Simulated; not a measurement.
Te (diamond, Fd-3m) at seven volumes, plane-wave PAW PBEsol, scaled uniformly. One row is withheld.

| V (Å³/atom) | P (GPa) |
|---|---|
| 39.969 | 3.60 |
| 41.286 | 2.20 |
| 42.604 | 1.01 |
| 43.922 | 0.00 |
| 45.239 | -0.84 |
| 46.557 | -1.55 |
| 47.875 | ? |

Problem. Fit the shown pressures and predict the withheld one.

Solution. P = (3/2)B₀(x^(7/2) − x^(5/2))[1 + (3/4)(B′ − 4)(x − 1)] with x = (V₀/V)^(2/3). Least squares on the six rows gives V₀ = 43.931 Å³/atom, B₀ = 30.6 GPa, B′ = 4.64. At V = 47.875, x = 0.9443 and P = -2.16 GPa. The run itself gave -2.15 GPa.

The start of the workflow was typed in or built on a structure type; neither database checked (COD, Materials Project) lists it. It is not the phase usual at ambient conditions (space group No. 152). Symmetry was held in the PBEsol relaxation; whether a distortion lowers the energy is not shown. Spin–orbit coupling is left out wherever it is not named.

Potentials: the earlier of the program's two PAW sets. The files were generated under PBE; for other functionals the program regenerates the frozen cores, and for LDA and PBEsol the local potential too.
